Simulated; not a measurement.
# Data sheet: ZrTiB4 (DFT)

ZrTiB4:
```cif
data_B4TiZr
_chemical_formula_sum 'Ti1 B4 Zr1'
_space_group_name_H-M_alt 'Pmmm'
_space_group_IT_number 47
_space_group_name_Hall '-P 2 2'
_cell_length_a 3.09070
_cell_length_b 3.36755
_cell_length_c 5.35009
_cell_angle_alpha 90.000
_cell_angle_beta 90.000
_cell_angle_gamma 90.000
loop_
_space_group_symop_operation_xyz
  'x, y, z'
  '-x, -y, -z'
  '-x, -y, z'
  'x, y, -z'
  'x, -y, -z'
  '-x, y, z'
  '-x, y, -z'
  'x, -y, z'
loop_
_atom_site_label
_atom_site_type_symbol
_atom_site_symmetry_multiplicity
_atom_site_Wyckoff_symbol
_atom_site_fract_x
_atom_site_fract_y
_atom_site_fract_z
_atom_site_occupancy
Ti1 Ti 1 a 0.00000 0.00000 0.00000 1
B1 B 2 t 0.50000 0.50000 0.16136 1
B2 B 2 r 0.00000 0.50000 0.32611 1
Zr1 Zr 1 d 0.50000 0.00000 0.50000 1
```

Space group Pmmm (No. 47); conventional cell a = 3.0907 Å, b = 3.3676 Å, c = 5.3501 Å, α = 90.00°, β = 90.00°, γ = 90.00°.

Method: DFT-PBEsol with PAW potentials. Structure relaxed to zero pressure with the same functional. Other levels are named where they apply.

Cell and energy:

| Item | Value |
|---|---|
| Volume per atom | 9.28 Å³ |
| Density | 5.44 g/cm³ |
| Formation energy from the elements (no fitted shifts) | -1.06 eV/atom |

Electronic structure:

| Property | Result |
|---|---|
| Electronic character | metallic (no gap) |
| Density of states at the Fermi level | 0.10 states/eV per atom (mean over ±0.08 eV) |
| Gap with spin–orbit coupling | none (metallic) |

Mechanics:

| Quantity | Result |
|---|---|
| Bulk modulus (Birch–Murnaghan fit) | 254 GPa |
| Pressure derivative B′ | 3.9 |

Phonons:

| Item | Value |
|---|---|
| Highest zone-centre frequency | 908 cm⁻¹ |
| Zone-centre stability | no imaginary mode at Γ |

The start of the workflow was typed in or built on a structure type; neither database checked (COD, Materials Project) lists it. Whether it is the stable phase at ambient conditions was not checked. Symmetry was held in the PBEsol relaxation. No spin polarisation was allowed. As this level gives no gap, phonon frequencies hold no LO–TO term and depend on the k-mesh and smearing (Fermi–Dirac, 0.1 eV here). The references are the lowest solids computed at this level, not always the standard phases. Scalar-relativistic: spin–orbit coupling is off unless named, which matters more the heavier the elements.

Potentials: the earlier of the program's two PAW sets. The files were generated under PBE; for other functionals the program regenerates the frozen cores, and for LDA and PBEsol the local potential too.
